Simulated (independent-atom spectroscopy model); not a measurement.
**DyTlW₂O₈: ion backscattering**

Material: DyTlW₂O₈, density 8.605 g/cm³ (from a DFT-relaxed cell). Simulated ion backscattering from a thin film (Rutherford cross sections with L'Ecuyer screening, mean atomic weights, no energy loss or resonances); ideal resolution, and atoms about as light as the ion give no peak.

Conditions: 1.5 MeV ⁴He ions, scattering angle 170°.

```csv
energy (keV),assignment,relative intensity,kinematic factor,cross section (b/sr)
544,O,4.2,0.3625,0.132
1360,Dy,39.9,0.9068,10.0
1376,W,100.0,0.9172,12.5
1388,Tl,59.8,0.9252,15.0
```
